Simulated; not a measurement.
# From formation energies to a reaction energy: FeNi2

Theory: DFT PBE, scalar-relativistic, plane waves, PAW. All cells share a 420 eV cutoff and Γ-centred k meshes spaced at most about 0.3 Å⁻¹ (about 0.25 or finer for metals, 2π included). Spin is collinear.

The zero of energy is the elements' standard structures at the same level; no fitted shifts are applied.

These are static total energies at zero pressure. Another magnetic order may lie lower.

A trial structure of FeNi2 (reached from: random cell; relaxed: space group P4/mmm (No. 123), a = 3.858 Å, c = 2.731 Å) has a formation energy of 0.440 eV/atom. At its composition the lowest mixture among the elements and 6 reference phases computed alike (others may be missing) consists of these:

| phase | source | ΔE_f (eV/atom) |
| --- | --- | --- |
| FeNi3 (Pm-3m) | COD | -0.090 |
| FeNi (P4/mmm) | COD | -0.068 |

Question: Write the balanced decomposition and find its energy per atom, per formula unit and per mole of formula units.

Answer: Balancing Fe and Ni gives 2 FeNi2 → FeNi3 + FeNi. The left side holds 6 atoms, and the products take 4/6 (FeNi3) and 2/6 (FeNi) of them. The mixture therefore lies at 4/6 × (-0.090) + 2/6 × (-0.068) = -0.083 eV/atom. The reaction energy is -0.083 − (0.440) = -0.523 eV/atom. Times 3 atoms that is -1.569 eV per FeNi2, and times 96.485 it is -151 kJ per mole of FeNi2. Decomposition is downhill, so the trial structure is unstable against this mixture.
